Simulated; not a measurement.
## How far is PAW off for ThSb?

```
Th Sb
1.0
     0.00000    3.18918    3.18918
     3.18918    0.00000    3.18918
     3.18918    3.18918    0.00000
Th Sb
1 1
Direct
  0.50000 0.50000 0.50000
  0.00000 0.00000 0.00000
```

Atoms are numbered in the order listed.

Structure from Materials Project entry mp-1751 (possibly hypothetical), not relaxed further.

Spin–orbit coupling is left out, though it moves levels of the heavy atoms by tenths of an eV or more.

Methods: DFT, LDA, PAW with the program's default frozen-core files, scalar-relativistic; DFT, LDA, all-electron PAW with datasets made for the crystal, scalar-relativistic; DFT, LDA, all-electron LAPW, scalar-relativistic.

For PAW: a Γ-centred 10×10×10 k mesh, Fermi–Dirac smearing of 0.03 eV, cutoff 420 eV, no spin polarisation; the PAW files were made with PBE, and the program remakes their frozen cores for this functional. The crystal-made all-electron datasets (AE datasets) take a cutoff of 280 eV at this cell. LAPW targets a basis error of 1 meV/atom. The runs share mesh, smearing and spin set-up. Plane-wave (PAW) pressures include the program's estimate of the Pulay term.

Stress and pressure are positive in compression.

Levels count from the Fermi level.

```json
{"quantity": "pressure (GPa)", "PAW": "-4.60", "AE datasets": "-4.56", "LAPW": "-4.55"}
{"quantity": "highest filled level at W (eV)", "PAW": "-2.443", "AE datasets": "-2.443", "LAPW": "-2.444"}
{"quantity": "lowest empty level at W (eV)", "PAW": "0.449", "AE datasets": "0.451", "LAPW": "0.452"}
{"quantity": "highest filled level at L (eV)", "PAW": "-2.989", "AE datasets": "-2.991", "LAPW": "-2.991"}
{"quantity": "lowest empty level at L (eV)", "PAW": "0.646", "AE datasets": "0.650", "LAPW": "0.650"}
{"quantity": "highest filled level at Γ (eV)", "PAW": "-0.019", "AE datasets": "-0.022", "LAPW": "-0.022"}
```

Time and hardware: 3 timed runs behind this (inputs of 2 atoms) took 11 to 15 s of wall time each, on one thread (processor not recorded). The program was a development build.
